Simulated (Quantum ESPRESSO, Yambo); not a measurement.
**G0W0 results for Li4NH**

```xyz
12
Lattice="-2.4061 2.4061 4.9200 2.4061 -2.4061 4.9200 2.4061 2.4061 -4.9200" Properties=species:S:1:pos:R:3 pbc="T T T"
H      0.0000     0.0000     0.0000
H      0.0000     2.4061     2.4600
Li     0.9120     1.4051    -0.9065
Li     1.0010     0.9120     6.4735
Li     1.4941     1.0010     4.0135
Li     1.4051     1.4941     1.5535
Li    -0.9120     1.0010     3.3664
Li    -1.0010     1.4941     5.8264
Li     3.3181     1.4051    -1.5535
Li     3.4071     0.9120     0.9065
N      0.0000     0.0000     4.9200
N      2.4061     0.0000     2.4600
```

The geometry is that of Materials Project entry mp-30228, symmetrised and not relaxed again.

Starting point: PBEsol (Quantum ESPRESSO, PseudoDojo norm-conserving, 84 Ry, without SOC). G0W0 in Yambo: 4×4×4 Γ-centred k mesh, bands 9 to 120 and a 6 Ry block in the screening, 120 bands in G with the Bruneval-Gonze terminator, plasmon pole fitted at 27.2 eV.

```json
{
 "PBEsol gap along the band path": "1.91 eV",
 "PBEsol gap between the mesh's edge points ((0, -0.25, 0.5) → Γ)": "1.95 eV",
 "G0W0 gap between the same points": "2.77 eV",
 "PBEsol smallest direct gap on the mesh (at Γ)": "2.29 eV",
 "G0W0 direct gap at that point": "3.15 eV"
}
```

```
k point          band  E PBEsol (eV)  E QP (eV)  shift (eV)     Z
---------------  ----  -------------  ---------  ----------  ----
Γ                  VB          -0.33      -0.80       -0.47  0.74
Γ                  CB           1.95       2.35        0.40  0.80
X                  VB          -0.13      -0.57       -0.44  0.74
X                  CB           3.57       4.24        0.66  0.78
N                  VB          -0.22      -0.65       -0.43  0.74
N                  CB           2.39       2.91        0.51  0.79
P                  VB          -0.01      -0.43       -0.42  0.74
P                  CB           3.57       4.24        0.67  0.78
Z                  VB          -0.31      -0.74       -0.43  0.74
Z                  CB           4.09       4.57        0.48  0.79
(0, -0.25, 0.5)    VB           0.00      -0.41       -0.41  0.74
(0, -0.25, 0.5)    CB           2.74       3.31        0.57  0.79
```

Energies count from the PBEsol valence-band maximum.

Convergence of the G0W0 settings was not tested.
